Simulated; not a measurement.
### Question
Each is relaxed and computed with DFT-r²SCAN with PAW potentials. Which is the only metal?
(A) AlGaAs2, R3m (Al on 3a, Ga on 3a, As on 3a, As on 3a)
(B) GaGeTe, R-3m (Ga on 6c, Ge on 6c, Te on 6c)
(C) Sr3Al2Ge4, C2/m (Pearson symbol mS18)
(D) SrP, P-62m (Sr on 3g, Sr on 3f, P on 4h, P on 2e)

### Answer
C, Sr3Al2Ge4, C2/m (Pearson symbol mS18). Sr3Al2Ge4: metal; GaGeTe: gap 0.60 eV (direct); SrP: gap 0.75 eV (indirect); AlGaAs2: gap 1.34 eV (direct). Standing as an ambient phase not checked: Sr3Al2Ge4, C2/m (Pearson symbol mS18); GaGeTe, R-3m (Ga on 6c, Ge on 6c, Te on 6c); SrP, P-62m (Sr on 3g, Sr on 3f, P on 4h, P on 2e); AlGaAs2, R3m (Al on 3a, Ga on 3a, As on 3a, As on 3a). Weakly bound layers, chains or molecules computed without a dispersion correction, so cells and soft constants are ill determined: GaGeTe, R-3m (Ga on 6c, Ge on 6c, Te on 6c). Perhaps ordered models of mixed-site phases: AlGaAs2, R3m (Al on 3a, Ga on 3a, As on 3a, As on 3a). All cells were relaxed under the symmetry of their starts (and spin orders); stability against distortions was not tested throughout. Scalar-relativistic: spin–orbit coupling is off unless named, which matters more the heavier the elements.

Potentials: the later of the program's two PAW sets.
